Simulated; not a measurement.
Data:

```xyz
12
Lattice="7.3338 0.0000 0.0000 0.0000 7.3338 0.0000 0.0000 0.0000 7.3338" Properties=species:S:1:pos:R:3 pbc="T T T"
In     1.8335     0.0000     3.6669
In     3.6669     1.8335     0.0000
In     3.6669     5.5004     0.0000
In     5.5004     0.0000     3.6669
In     0.0000     3.6669     5.5004
In     0.0000     3.6669     1.8335
P      1.8335     3.6669     0.0000
P      0.0000     1.8335     3.6669
P      0.0000     5.5004     3.6669
P      5.5004     3.6669     0.0000
P      3.6669     0.0000     5.5004
P      3.6669     0.0000     1.8335
```

**Question.** Determine the space group and list the independent atoms.

**Answer.** Cubic, point group m-3m, Pearson symbol cP12; the primitive cell holds 12 atoms. Sites, in one of the equivalent choices of origin:

Space group Pm-3n (No. 223); a = b = c = 7.334 Å, α = β = γ = 90.00°

```
atom  site  symmetry       x       y       z
----  ----  --------  ------  ------  ------
In      6c     -4m.2  0.0000  0.5000  0.2500
P       6d     -4m.2  0.0000  0.2500  0.5000
```

Relaxed structure: PBE, not spin-polarised, no dispersion term. These elements were put into this structure type; it need not be a real phase. (spglib and pymatgen; tolerance 0.01 Å.)
